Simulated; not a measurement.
BN (wurtzite, P6_3mc) under volume change, r²SCAN in a plane-wave PAW code, shape and atoms relaxed at each volume.

```tsv
V (Å³/atom)	E − E(relaxed) (meV/atom)	P (GPa)	gap on the k-mesh (eV)
5.365	67.5	43.83	5.56
5.542	28.6	27.12	5.63
5.719	6.8	12.62	5.69
5.896	0.0	0.01	5.75
6.073	6.2	-10.95	5.81
6.249	23.7	-20.49	5.85
6.426	51.0	-28.78	5.89
```

### Question
What does a third-order Birch–Murnaghan fit give for V₀, B₀ and B′?

### Answer
V₀ = 5.90 Å³/atom, B₀ = 391 GPa, B′ = 3.7.

### Question
How does the gap respond to pressure near equilibrium?

### Answer
dE_g/d ln V ≈ 1.8 eV, so dE_g/dP = −(dE_g/d ln V)/B₀ ≈ -4.7 meV/GPa (for the gap sampled on this mesh).

Symmetry was held in the r²SCAN relaxation.

Potentials: the later of the program's two PAW sets.
